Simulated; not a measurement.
ZrO$_{2}$:
```yaml
crystal:
  lattice:
    - [5.25661, 0.00000, 0.00000]
    - [0.00000, 5.05004, 0.00000]
    - [0.00000, 0.00000, 5.07030]
  atoms:
    - { symbol: Zr, position: [0.96865, 0.73278, 0.75268] }
    - { symbol: Zr, position: [0.03135, 0.26722, 0.25268] }
    - { symbol: Zr, position: [0.46865, 0.26722, 0.75268] }
    - { symbol: Zr, position: [0.53135, 0.73278, 0.25268] }
    - { symbol: O, position: [0.63284, 0.92996, 0.89133] }
    - { symbol: O, position: [0.36716, 0.07004, 0.39133] }
    - { symbol: O, position: [0.13284, 0.07004, 0.89133] }
    - { symbol: O, position: [0.86716, 0.92996, 0.39133] }
    - { symbol: O, position: [0.76795, 0.46181, 0.99999] }
    - { symbol: O, position: [0.23205, 0.53819, 0.49999] }
    - { symbol: O, position: [0.26795, 0.53819, 0.99999] }
    - { symbol: O, position: [0.73205, 0.46181, 0.49999] }
```

x, y and z are the axes in which the lattice vectors are written.

Q: Give the proper piezoelectric stress tensor with relaxed ions from DFT-PBEsol with PAW potentials.

A: In C/m², rows x, y, z, Voigt columns; mesh uncertainty up to 0.00.
```
 0.00   0.00   0.00   0.00  -0.26   0.00
 0.00   0.00   0.00   0.77   0.00   0.00
-1.55  -1.79  -1.56   0.00   0.00   0.00
```

The elastic tensor of the same run (GPa):

```json
[
 {"": "1", "1": "369", "2": "147", "3": "113", "4": "0.0", "5": "0.0", "6": "0.0"},
 {"": "2", "1": "147", "2": "376", "3": "126", "4": "0.0", "5": "0.0", "6": "0.0"},
 {"": "3", "1": "113", "2": "126", "3": "364", "4": "0.0", "5": "0.0", "6": "0.0"},
 {"": "4", "1": "0.0", "2": "0.0", "3": "0.0", "4": "82.3", "5": "0.0", "6": "0.0"},
 {"": "5", "1": "0.0", "2": "0.0", "3": "0.0", "4": "0.0", "5": "85.5", "6": "0.0"},
 {"": "6", "1": "0.0", "2": "0.0", "3": "0.0", "4": "0.0", "5": "0.0", "6": "122"}
]
```

Q: Convert to strain constants d = e·S.

A: In pC/N:
```
 0.0   0.0   0.0   0.0  -3.0   0.0
 0.0   0.0   0.0   9.3   0.0   0.0
-2.2  -3.1  -2.5   0.0   0.0   0.0
```

Space group Pca2_1. The PBEsol relaxation kept the symmetry of its start. The run is not spin-polarised. Signs of piezoelectric constants follow the polarity of the cell as given.

Potentials: the later of the program's two PAW sets.
